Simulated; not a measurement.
Simulated powder pattern, Cu Kα, λ = 1.54184 Å (kinematic, ideal powder, no thermal factors, no anomalous dispersion; the 30 strongest lines at most, above 1 %, up to 2θ = 90°):

```tsv
2θ (°)	d (Å)	I/Imax (%)
11.98	7.390	40
24.08	3.695	31
27.90	3.198	100
31.27	2.861	82
33.59	2.668	15
36.47	2.463	11
39.20	2.298	25
42.38	2.133	19
47.13	1.928	30
48.81	1.866	6.4
49.33	1.847	4.7
53.07	1.726	18
53.61	1.710	22
55.66	1.651	15
57.65	1.599	14
61.00	1.519	11
61.02	1.518	15
62.88	1.478	4.2
62.92	1.477	5.9
65.23	1.430	5.0
73.67	1.286	6.7
75.85	1.254	12
77.56	1.231	11
78.78	1.215	5.4
80.50	1.193	5.2
82.17	1.173	12
82.21	1.173	5.6
84.30	1.149	5.0
87.65	1.113	5.2
88.82	1.102	4.1
```

The pattern belongs to a structure relaxed with LDA in a plane-wave PAW code.

Question: Which of these materials gives this?
A. Ba2N, R-3m (Ba on 6c, N on 3a)
B. LuN, rock salt
C. GaN, rock salt
D. BaTe, rock salt

Answer: A, Ba2N, R-3m (Ba on 6c, N on 3a)

Question: Give the lattice parameters.

Answer: a = 3.857 Å, c = 22.171 Å.

The workflow started from a Materials Project entry (that database holds measured and hypothetical structures alike); the Crystallography Open Database files this formula in space group No. 166, but the cells were not matched. Its standing as an ambient phase is unchecked. Symmetry was held in the LDA relaxation; whether a distortion lowers the energy is not shown. Spin–orbit coupling is left out wherever it is not named.

Potentials: the later of the program's two PAW sets.
